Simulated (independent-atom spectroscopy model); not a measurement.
Model calculation of the specular X-ray reflectivity by Parratt recursion with Névot-Croce roughness and Henke factors; no beam divergence or background; θ is the grazing angle of incidence, not 2θ. Photon energy 8047.8 eV (λ = 1.5406 Å).

Q: A film of V lies on InP (density 4.81 g/cm³, roughness 0.72 nm). What thickness, density and surface roughness give this curve?

```csv
θ (°),log₁₀ R
0.09,-0.03
0.13,-0.04
0.17,-0.05
0.21,-0.07
0.25,-0.11
0.29,-0.18
0.33,-0.46
0.37,-1.08
0.41,-1.33
0.45,-1.53
0.49,-1.91
0.53,-2.16
0.57,-2.19
0.61,-2.34
0.65,-2.65
0.69,-2.89
0.73,-2.90
0.77,-2.95
0.81,-3.18
0.85,-3.50
0.89,-3.59
0.93,-3.56
0.97,-3.66
1.01,-3.95
1.05,-4.25
1.09,-4.24
1.13,-4.20
1.17,-4.35
1.21,-4.69
1.25,-4.97
1.29,-4.88
1.33,-4.85
1.37,-5.04
1.41,-5.46
1.45,-5.71
1.49,-5.53
1.53,-5.51
1.57,-5.75
1.61,-6.27
1.65,-6.49
```

A: The curve was made with thickness 22.1 nm, density 5.41 g/cm³ and roughness 0.96 nm. In a fit the fringe spacing fixes the thickness, the fringe contrast, and the critical angle where the film's is the higher one, the density, and the decay at high angle the roughness. Three successive clear minima on this grid, from 1.05° to 1.45°, give λ/(2Δsin θ) ≈ 22 nm without a refraction correction.
